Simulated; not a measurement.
SiGe in space group R-3m (No. 166; Si on 6c, Ge on 6c), PBEsol in a plane-wave PAW code. The conduction-band minimum lies at F, with 3 equivalent valleys. Second derivatives d²E/dk² of the lowest band at one valley (eV·Å²), along Cartesian directions:…

```tsv
direction	d²E/dk²
[100]	20.13
[010]	33.45
[001]	65.55
[110]	15.20
[101]	28.33
[011]	41.14
```

Problem. Find the principal effective masses, the density-of-states mass and the conductivity mass.

Solution. Off-diagonal terms follow from H_xy = H[110] − (H_xx + H_yy)/2, and m*/mₑ = 7.620 eV·Å² over each eigenvalue: 0.11, 0.19, 0.90. One valley's DOS mass (m₁m₂m₃)^(1/3) = 0.26, conductivity mass 3/(Σ 1/mᵢ) = 0.19 mₑ.

Problem. What effective density of states Nc follows at 300 K for parabolic valleys?

Solution. Nc = 2.509e19 × 3 × (0.26)^(3/2) ≈ 1.0e19 cm⁻³.

The start of the workflow was typed in or built on a structure type; neither database checked (COD, Materials Project) lists it. Its standing as an ambient phase is unchecked. The PBEsol relaxation kept the symmetry of its start; of distortions, only those at the zone centre were tested. Spin–orbit coupling is left out wherever it is not named.

Potentials: the earlier of the program's two PAW sets. The files were generated under PBE; for other functionals the program regenerates the frozen cores, and for LDA and PBEsol the local potential too.

Edges and masses are those of Kohn–Sham bands, whose gap is no quasiparticle gap.
